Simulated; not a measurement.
Monolayer Ge (flat triangular-type, P6/mmm in the vacuum cell, 1 atoms) under equal strain ε along x and y, atoms relaxed, plane-wave PAW r²SCAN+D4. Strained cells keep size and symmetry, so buckling is not allowed; words on stability below refer to the unstrained layer.

```csv
ε (%),tension xx (N/m)
-4,-4.28
-2,-1.93
0,0.00
2,1.34
4,?
```

Fit the shown tensions and predict the withheld one.

A parabola gives σ = -0.03 + 81.3ε + (-631)ε² N/m, whose slope estimates C11 + C12. At ε = 0.04 that is 2.21 N/m. The run itself gave 2.46 N/m.

The layer was typed in or built on a layer type; whether it exists free-standing was not checked. It is flat by the symmetry kept. The cell was relaxed with r²SCAN+D4 under the symmetry of its start; its stability against distortions is not shown here.

Potentials: the later of the program's two PAW sets.
